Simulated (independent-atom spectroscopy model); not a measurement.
## X-ray reflectivity of C / GaAs

Model calculation of the specular X-ray reflectivity by Parratt recursion with Névot-Croce roughness and Henke factors; no beam divergence or background; θ is the grazing angle of incidence, not 2θ. Photon energy 8047.8 eV; layers from the top.

| layer | density (g/cm³) | thickness (nm) | roughness of its top (nm) |
| --- | --- | --- | --- |
| C | 2.05 | 8.31 | 0.4 |
| GaAs | 5.32 | substrate | 0.9 |

(θ (°), log₁₀ R): (0.100, 0.00), (0.150, 0.00), (0.200, -0.01), (0.250, -0.02), (0.300, -0.14), (0.350, -1.64), (0.400, -1.97), (0.450, -1.97), (0.500, -2.03), (0.550, -2.17), (0.600, -2.37), (0.650, -2.65), (0.700, -3.02), (0.750, -3.56), (0.800, -4.55), (0.850, -4.80), (0.900, -4.04), (0.950, -3.79), (1.000, -3.71), (1.050, -3.74), (1.100, -3.84), (1.150, -4.02), (1.200, -4.27), (1.250, -4.59), (1.300, -4.95), (1.350, -5.13), (1.400, -5.05), (1.450, -4.92), (1.500, -4.85), (1.550, -4.85), (1.600, -4.91), (1.650, -5.02), (1.700, -5.16), (1.750, -5.33), (1.800, -5.48), (1.850, -5.59), (1.900, -5.65), (1.950, -5.68), (2.000, -5.69), (2.050, -5.73), (2.100, -5.78), (2.150, -5.85), (2.200, -5.94), (2.250, -6.04), (2.300, -6.13), (2.350, -6.21), (2.400, -6.28), (2.450, -6.35), (2.500, -6.40), (2.550, -6.46), (2.600, -6.53), (2.650, -6.60), (2.700, -6.67), (2.750, -6.74), (2.800, -6.82), (2.850, -6.89), (2.900, -6.96), (2.950, -7.03), (3.000, -7.10), (3.050, -7.17)

The reflectivity stays below one half from 0.35° on. Away from its ends the grid shows 2 minima deeper than 0.02 in log₁₀ R, and log₁₀ R is -7.2 at 3.05°.
